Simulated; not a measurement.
(10−10) slab of wurtzite GaP, 11.1 Å thick as cut, bare faces

PAW, plane waves, no spin–orbit coupling unless named; atoms relaxed with PBEsol, the curve by HSE06. The curve holds the local part of the PAW potentials, so its shape inside matter depends on the files.

```cif
data_structure
_symmetry_space_group_name_H-M 'P 1'
_symmetry_Int_Tables_number 1
_cell_length_a 6.3158
_cell_length_b 3.8335
_cell_length_c 24.0663
_cell_angle_alpha 90.000
_cell_angle_beta 90.000
_cell_angle_gamma 90.000
_cell_volume 582.68
loop_
_atom_site_label
_atom_site_type_symbol
_atom_site_fract_x
_atom_site_fract_y
_atom_site_fract_z
_atom_site_occupancy
Ga1 Ga 0.98170 0.99935 0.31260 1
Ga2 Ga 0.99281 0.49937 0.45335 1
Ga3 Ga 0.99646 0.99937 0.59088 1
Ga4 Ga 0.04945 0.49939 0.70969 1
Ga5 Ga 0.54946 0.49936 0.29078 1
Ga6 Ga 0.49644 0.99939 0.40958 1
Ga7 Ga 0.49281 0.49935 0.54712 1
Ga8 Ga 0.48172 0.99938 0.68788 1
P1 P 0.36402 0.99936 0.31608 1
P2 P 0.36756 0.49938 0.45479 1
P3 P 0.37049 0.99935 0.59338 1
P4 P 0.38748 0.49938 0.73909 1
P5 P 0.88749 0.49935 0.26139 1
P6 P 0.87046 0.99937 0.40709 1
P7 P 0.86755 0.49937 0.54568 1
P8 P 0.86403 0.99938 0.68438 1
```

Planar mean of the electrostatic potential energy along the normal, from the vacuum level:

```json
{"z (Å)": "0.00", "v (eV)": "0.00"}
{"z (Å)": "0.30", "v (eV)": "0.00"}
{"z (Å)": "0.74", "v (eV)": "0.00"}
{"z (Å)": "1.04", "v (eV)": "0.00"}
{"z (Å)": "1.34", "v (eV)": "0.00"}
{"z (Å)": "1.63", "v (eV)": "0.00"}
{"z (Å)": "2.08", "v (eV)": "0.00"}
{"z (Å)": "2.38", "v (eV)": "0.00"}
{"z (Å)": "2.67", "v (eV)": "0.00"}
{"z (Å)": "2.97", "v (eV)": "0.00"}
{"z (Å)": "3.42", "v (eV)": "-0.01"}
{"z (Å)": "3.71", "v (eV)": "-0.02"}
{"z (Å)": "4.01", "v (eV)": "-0.04"}
{"z (Å)": "4.31", "v (eV)": "-0.08"}
{"z (Å)": "4.75", "v (eV)": "-0.30"}
{"z (Å)": "5.05", "v (eV)": "-0.68"}
{"z (Å)": "5.35", "v (eV)": "-1.52"}
{"z (Å)": "5.79", "v (eV)": "-4.91"}
{"z (Å)": "6.09", "v (eV)": "-7.87"}
{"z (Å)": "6.39", "v (eV)": "-10.07"}
{"z (Å)": "6.69", "v (eV)": "-11.01"}
{"z (Å)": "7.13", "v (eV)": "-12.69"}
{"z (Å)": "7.43", "v (eV)": "-13.75"}
{"z (Å)": "7.72", "v (eV)": "-12.62"}
{"z (Å)": "8.02", "v (eV)": "-9.34"}
{"z (Å)": "8.47", "v (eV)": "-4.16"}
{"z (Å)": "8.76", "v (eV)": "-3.42"}
{"z (Å)": "9.06", "v (eV)": "-5.03"}
{"z (Å)": "9.36", "v (eV)": "-8.43"}
{"z (Å)": "9.80", "v (eV)": "-11.72"}
{"z (Å)": "10.10", "v (eV)": "-12.21"}
{"z (Å)": "10.40", "v (eV)": "-12.34"}
{"z (Å)": "10.84", "v (eV)": "-12.01"}
{"z (Å)": "11.14", "v (eV)": "-10.76"}
{"z (Å)": "11.44", "v (eV)": "-7.88"}
{"z (Å)": "11.74", "v (eV)": "-4.62"}
{"z (Å)": "12.18", "v (eV)": "-3.64"}
{"z (Å)": "12.48", "v (eV)": "-6.00"}
{"z (Å)": "12.78", "v (eV)": "-9.39"}
{"z (Å)": "13.07", "v (eV)": "-11.52"}
{"z (Å)": "13.52", "v (eV)": "-12.32"}
{"z (Å)": "13.82", "v (eV)": "-12.30"}
{"z (Å)": "14.11", "v (eV)": "-12.07"}
{"z (Å)": "14.56", "v (eV)": "-10.05"}
{"z (Å)": "14.86", "v (eV)": "-6.81"}
{"z (Å)": "15.15", "v (eV)": "-3.96"}
{"z (Å)": "15.45", "v (eV)": "-3.48"}
{"z (Å)": "15.90", "v (eV)": "-7.21"}
{"z (Å)": "16.19", "v (eV)": "-11.03"}
{"z (Å)": "16.49", "v (eV)": "-13.46"}
{"z (Å)": "16.79", "v (eV)": "-13.46"}
{"z (Å)": "17.23", "v (eV)": "-11.41"}
{"z (Å)": "17.53", "v (eV)": "-10.68"}
{"z (Å)": "17.83", "v (eV)": "-9.21"}
{"z (Å)": "18.12", "v (eV)": "-6.55"}
{"z (Å)": "18.57", "v (eV)": "-2.37"}
{"z (Å)": "18.87", "v (eV)": "-1.05"}
{"z (Å)": "19.16", "v (eV)": "-0.46"}
{"z (Å)": "19.61", "v (eV)": "-0.13"}
{"z (Å)": "19.91", "v (eV)": "-0.06"}
{"z (Å)": "20.20", "v (eV)": "-0.03"}
{"z (Å)": "20.50", "v (eV)": "-0.01"}
{"z (Å)": "20.95", "v (eV)": "0.00"}
{"z (Å)": "21.24", "v (eV)": "0.00"}
{"z (Å)": "21.54", "v (eV)": "0.00"}
{"z (Å)": "21.84", "v (eV)": "0.00"}
{"z (Å)": "22.28", "v (eV)": "0.00"}
{"z (Å)": "22.58", "v (eV)": "0.00"}
{"z (Å)": "22.88", "v (eV)": "0.00"}
{"z (Å)": "23.17", "v (eV)": "0.00"}
{"z (Å)": "23.62", "v (eV)": "0.00"}
{"z (Å)": "23.92", "v (eV)": "0.00"}
```

Question: How far below the vacuum level do the top filled and the lowest empty level lie, by each functional?

Answer: PBEsol: 5.21 and 3.90 eV (gap 1.32 eV, a 4×6×1 mesh); HSE06: 5.66 and 3.64 eV (gap 2.02 eV, a 3×4×1 mesh); r²SCAN: 5.41 and 3.83 eV (gap 1.58 eV, a 3×4×1 mesh). Either level can be a surface state and not a band edge of the crystal.

Wall-clock times with 16 atoms in the input: r2SCAN single point, 3.8 s; PBEsol relaxation, 12 s; HSE06 single point, 23 s. They ran on one NVIDIA H100 GPU, with 4 threads of AMD EPYC 7R13. Launch command: `dft run in.yaml --threads 4 --pin off --max-ram 42750MiB --runs-dir r --events-out ev --progress --plain --backend cuda --devices 0, --max-vram 37GiB`. The times give a sense of scale, and aren't a controlled comparison. The hosts were shared with other jobs. The program was a development build.
